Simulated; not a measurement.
BAs (zinc blende), relaxed with LDA (plane waves, PAW): a = b = c = 4.732 Å, α = β = γ = 90.00°.

```
Item                             Value
-------------------------------  -----
gap (eV)                          1.11
ΔH_f (eV/atom)                   -0.04
B₀ by P(V) fit (GPa)               147
electron conductivity mass (mₑ)   0.29
```

Question: The same phase is relaxed and computed with PBE in the same code. What are the cell and these values now?

Answer: a = b = c = 4.8093 Å, α = β = γ = 90.00°.

* **gap (eV)**: 1.20
* **ΔH_f (eV/atom)**: -0.03
* **B₀ by P(V) fit (GPa)**: 131
* **electron conductivity mass (mₑ)**: 0.30

All cells were relaxed under the symmetry of their starts (and spin orders); stability against distortions was not tested throughout. Scalar-relativistic: spin–orbit coupling is off unless named, which matters more the heavier the elements.

Potentials: the earlier of the program's two PAW sets. The files were generated under PBE; for other functionals the program regenerates the frozen cores, and for LDA and PBEsol the local potential too.

The program is a plane-wave DFT code.

Formation energies count from the lowest solids of the elements computed at the same level, not from gases.
